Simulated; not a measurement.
hypothetical SnSe₂ (rutile)

Space group P4₂/mnm (No. 136); a = b = 6.5637 Å, c = 4.0254 Å, α = β = γ = 90.00°

```json
[
 {"atom": "Sn", "site": "2a", "symmetry": "m.mm", "x": "0.0000", "y": "0.0000", "z": "0.0000"},
 {"atom": "Se", "site": "4f", "symmetry": "m.2m", "x": "0.3068", "y": "0.3068", "z": "0.0000"}
]
```

The relaxed cell is deformed in two ways at once: its volume V is scaled, and at that volume it is stretched along z (the c axis of the conventional cell) so that c/a changes. Fractional atomic positions are held.

Calculation: PBE (plane waves to 420 eV, PAW, scalar-relativistic). k mesh 7×7×12 (Γ-centred), Fermi-Dirac smearing 0.05 eV. The energy includes the smearing's −TS. As the atoms are clamped, bonds stretch with the cell, which overstates energies and stresses. With partly filled bands, the response to shear is sensitive to the k mesh, so small differences along c/a are uncertain. At this level the bands of SnSe2 touch or barely overlap. SnSe2 was placed on the rutile prototype; in this space group it isn't among the measured cells at hand, so it is a hypothetical phase, unless it forms under other conditions; the measured ambient cells at hand have space group No. 164. SnSe2 was relaxed with its symmetry unable to fall. The last digit holds for this mesh only.

Changes of ΔE (meV/atom) from the point V/V₀ = 1.000, (c/a)/(c/a)₀ = 1.000 when one coordinate moves alone (two changes are said to add if the coupling is within 5 % of the smaller one, nearly so within 20 %):

```json
[
 {"point": "V/V₀ = 1.000, (c/a)/(c/a)₀ = 0.920", "change": "17.1"},
 {"point": "V/V₀ = 1.000, (c/a)/(c/a)₀ = 0.960", "change": "3.7"},
 {"point": "V/V₀ = 0.920, (c/a)/(c/a)₀ = 1.000", "change": "34.3"},
 {"point": "V/V₀ = 0.960, (c/a)/(c/a)₀ = 1.000", "change": "7.9"},
 {"point": "V/V₀ = 1.040, (c/a)/(c/a)₀ = 1.000", "change": "6.7"},
 {"point": "V/V₀ = 1.080, (c/a)/(c/a)₀ = 1.000", "change": "24.9"},
 {"point": "V/V₀ = 1.000, (c/a)/(c/a)₀ = 1.040", "change": "2.9"},
 {"point": "V/V₀ = 1.000, (c/a)/(c/a)₀ = 1.080", "change": "10.4"}
]
```

Question: What is the change at V/V₀ = 1.080, (c/a)/(c/a)₀ = 0.920, where both move, and how far is it from the sum?

Answer: The sum of the single changes is 24.9 + (17.1) = 42.0; the calculation gives 28.7, so the coupling contributes -13.3 (over 20 % of the smaller single change, not additive).

(A scan under strain: stresses follow from slopes of the energy per volume, elastic moduli from its curvatures.)
